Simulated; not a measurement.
# CmP in the rocksalt structure

Computed with an electronic-structure code (plane waves, PAW, 420 eV cutoff): PBE+U (U_eff = 4 eV on Cm 5f), scalar-relativistic, collinear spin, Γ-centred 8×8×8 mesh, 0.05 eV Gaussian smearing; PAW files: the program's generated set soft_2.

```xyz
2
Lattice="0.0000 2.9015 2.9015 2.9015 0.0000 2.9015 2.9015 2.9015 0.0000" Properties=species:S:1:pos:R:3 pbc="T T T"
Cm    2.9015    2.9015    2.9015
P     0.0000    0.0000    0.0000
```

The cell was built from a prototype; rock salt is the usual structure of such lanthanide and actinide compounds.

Magnetic state: ferromagnetic, site spin moments Cm 6.80; P -0.14 μB.

Cell and atoms are those of this level's equilibrium.

Path: Γ–X–U | K–Γ–L–W–X, with Γ = (0.000, 0.000, 0.000), X = (0.500, 0.000, 0.500), U = (0.625, 0.250, 0.625), K = (0.375, 0.375, 0.750), L = (0.500, 0.500, 0.500), W = (0.500, 0.250, 0.750) in reciprocal vectors of the calculation's cell.

Question: Is it a metal or an insulator, and if it has a gap, where are the band edges on this path?

Answer: A metal: bands cross the Fermi level.

Bands as a text map, energy in eV from the Fermi level (dashes), each leg drawn with the same width, + spin up, o spin down, # both:
```
  5.57 |      ++++ o  ##o o +     o   oooo  ++++++#+#+++
  5.14 |   o +   +#+##++ ooo o    #+ oo o#   #   o +++  
  4.71 | o  #o ooooo+++++ oo +   o   o+ + ##+ o o  + ooo
  4.29 | ooo #o oo +++  +##oooo o++oo ++++ oo#oooo#o#o  
  3.86 |o#o##o#oo#++ oooo +#o#oooooo ++  +       #ooo#oo
  3.43 |ooo#oo####ooooooo#o#oo#o#oooooooo##ooo##########
  3.00 |#o#o##ooooooooooo####oo#o#oo##ooooo#####oooooooo
  2.57 | +#+             ooo##+   o## oooooo##  #o      
  2.14 |##+                #o####o #oo       oooo+      
  1.71 | #              #   +#   +#              o+     
  1.29 |+ o          o##     +++++                o+    
  0.86 |+++o        o+        +++                  o    
  0.43 | + +o     o#+         +                     #+  
  0.00 |-++++#####+----------+---+-------------------o##
 -0.43 |ooo ++ o  ++         #ooo#+                  + o
 -0.86 | o ooo#+#ooo#+      ##   oo                 +o#+
 -1.29 |  +      +#  o##  o##o    +#              o##+  
 -1.71 |  o    oooo#oooo####+     o #o    o####o###ooooo
 -2.14 |      #++++++#+++ + o      + +####+++++++##+++++
 -2.57 |   # o        ##           o         o#oo       
 -3.00 |    #+          #  #        +       o+          
 -3.43 |                 ##         o      o+           
 -3.86 |                             #    o+            
 -4.29 |                              #oo#+             
 -4.71 |++++++++++++++++++++++++++++++++++++++++++++++++
 -5.14 |++++++++++++++++++++++++++++++    ++++++++++++++
 -5.57 |                                                
 -6.00 |                                                
        Γ      X      UK       Γ       L       W       X
```

Formal charges Cm³⁺, P³⁻ leave Cm³⁺ with an open 5f⁷ shell. The run still finds no gap: within 0.1 eV of the Fermi level the projected states are 50 % P 3p, 44 % Cm 6d.

For elements this heavy, spin–orbit coupling would shift levels and gaps; it isn't included here. The run wasn't fully tested for a lower electronic state. Site moments are of spin, integrated over atomic spheres.

The run behind this (2 atoms in its input, 3 SCF iterations) took 17 s on 2 threads (processor not recorded). The program was a development build.
